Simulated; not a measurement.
Ba (nearly bcc (W type), Fmmm) under volume change, PBE in a plane-wave PAW code, shape and atoms relaxed at each volume.

```json
[
 {"V (Å³/atom)": "57.588", "E − E(relaxed) (meV/atom)": "15.1", "P (GPa)": "0.91"},
 {"V (Å³/atom)": "59.487", "E − E(relaxed) (meV/atom)": "6.4", "P (GPa)": "0.57"},
 {"V (Å³/atom)": "61.385", "E − E(relaxed) (meV/atom)": "1.5", "P (GPa)": "0.27"},
 {"V (Å³/atom)": "63.284", "E − E(relaxed) (meV/atom)": "0.0", "P (GPa)": "0.00"},
 {"V (Å³/atom)": "65.182", "E − E(relaxed) (meV/atom)": "1.5", "P (GPa)": "-0.24"},
 {"V (Å³/atom)": "67.081", "E − E(relaxed) (meV/atom)": "5.7", "P (GPa)": "-0.46"},
 {"V (Å³/atom)": "68.979", "E − E(relaxed) (meV/atom)": "12.3", "P (GPa)": "-0.66"}
]
```

Task: What does a third-order Birch–Murnaghan fit give for V₀, B₀ and B′?

Result: V₀ = 63.26 Å³/atom, B₀ = 8.5 GPa, B′ = 2.7.

The cell lies within 0.08 Å of space group Im-3m (bcc (W type)), so the lower symmetry may be a remainder of the relaxation. The PBE relaxation kept the symmetry of its start. Spin–orbit coupling is left out wherever it is not named.

Potentials: the later of the program's two PAW sets.
